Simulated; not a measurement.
The relaxed structure here is a generated cell of CoSi2: the first start was made by a random draw of sites in a space group, and the end was not matched to a known phase here, so it may be hypothetical. Known forms of CoSi2 include space group No. 225.

A relaxed structure of CoSi₂. Space group Cmcm (No. 63). Level of theory: PBE (plane waves to 420 eV, PAW, scalar-relativistic).

Space group Cmcm (No. 63); a = 5.296 Å, b = 7.599 Å, c = 3.795 Å, α = β = γ = 90.00°

```tsv
atom	site	symmetry	x	y	z
Co	4c	m2m	0.0000	0.6142	0.2500
Si	8g	..m	0.2719	0.3733	0.2500
```
(The calculation used a cell of 6 atoms; values per cell refer to that cell.)

```yaml
volume_per_atom: 12.73 Å³
band_gap: zero (metallic)
Density of states at the Fermi level: about 0.26 states/eV/atom (0.05 eV Fermi–Dirac broadening, 11×11×12 k-mesh)
shortest_distances: Co–Si 2.31 Å; Si–Si 2.42 Å; Co–Co 2.57 Å
k-mesh: 11×11×12
```

Band energies at high-symmetry points (eV from the Fermi level; labels of this space group; no spin-orbit coupling), from −5 eV up to 1.4 eV:

```json
[
 {"point": "Γ", "energies": "-4.24 -4.18 -3.52 -3.15 -2.90 -2.32 -2.31 -1.61 -1.26 -1.09 -0.92 0.34"},
 {"point": "Y", "energies": "-4.60 -4.47 -3.70 -3.19 -3.07 -2.41 -2.33 -1.88 -1.28 -0.32 0.22 0.35 0.96"},
 {"point": "C0", "energies": "-4.62 -4.58 -3.54 -3.17 -2.91 -2.50 -2.34 -1.74 -1.21 -0.48 -0.47 0.60 1.15 1.22"},
 {"point": "Σ0", "energies": "-4.62 -4.58 -3.54 -3.17 -2.91 -2.50 -2.34 -1.74 -1.21 -0.48 -0.47 0.60 1.15 1.22"},
 {"point": "Z", "energies": "-4.43 -4.43 -4.01 -4.01 -3.59 -3.59 -3.39 -3.39 -1.99 -1.99 -1.74 -1.74 -0.76 -0.76 0.90 0.90"},
 {"point": "A0", "energies": "-4.60 -4.60 -3.48 -3.48 -2.37 -2.37 -1.82 -1.82 -1.19 -1.19 0.05 0.05"},
 {"point": "E0", "energies": "-4.60 -4.60 -3.48 -3.48 -2.37 -2.37 -1.82 -1.82 -1.19 -1.19 0.05 0.05"},
 {"point": "T", "energies": "-3.49 -3.49 -2.36 -2.36 -1.60 -1.60 -1.10 -1.10 -0.51 -0.51"}
]
```

No spin polarisation in the result. A magnetic state may lie lower.

It was reached from a disturbed copy of a Cmcm (No. 63) cell, against which it lies -0.78 eV/atom.
